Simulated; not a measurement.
TiPbO$_{3}$:
```cif
data_O3PbTi
_chemical_formula_sum 'Ti1 Pb1 O3'
_space_group_name_H-M_alt 'P 1'
_space_group_IT_number 1
_cell_length_a 3.93556
_cell_length_b 3.93556
_cell_length_c 3.93556
_cell_angle_alpha 90.000
_cell_angle_beta 90.000
_cell_angle_gamma 90.000
loop_
_space_group_symop_operation_xyz
  'x, y, z'
loop_
_atom_site_label
_atom_site_type_symbol
_atom_site_fract_x
_atom_site_fract_y
_atom_site_fract_z
_atom_site_occupancy
Ti1 Ti 0.50000 0.50000 0.50000 1
Pb1 Pb 0.00000 0.00000 0.00000 1
O1 O 0.50000 0.00000 0.50000 1
O2 O 0.00000 0.50000 0.50000 1
O3 O 0.50000 0.50000 0.00000 1
```

Relaxed with r²SCAN.

### Question
Give the optical modes at the zone centre with their infrared and Raman activity from DFPT, r²SCAN (plane waves, PAW).

### Answer
Transverse frequencies, without the LO–TO term; a row sums one degenerate level.

```
ω (cm⁻¹)  degeneracy  IR ((D/Å)²/amu)  Raman (Å⁴/amu)  activity  symmetry
--------  ----------  ---------------  --------------  --------  --------
172i               3           244.80               0        IR       T1u
102                3            10.71               0        IR       T1u
242                3             0.00               0    silent       T2u
485                3            25.64               0        IR       T1u
```

### Question
How high does the top mode go among those that the LO–TO term moves?

### Answer
673 cm⁻¹ for q along x.

Space group Pm-3m (cubic perovskite). This is a known high-temperature phase of the composition, computed here at zero pressure and temperature. The cell was relaxed with r²SCAN under the symmetry of its start. At this level the phase is dynamically unstable (imaginary phonons). The run is not spin-polarised. Scalar-relativistic: spin–orbit coupling is off unless named, which matters more the heavier the elements.

Potentials: the earlier of the program's two PAW sets.
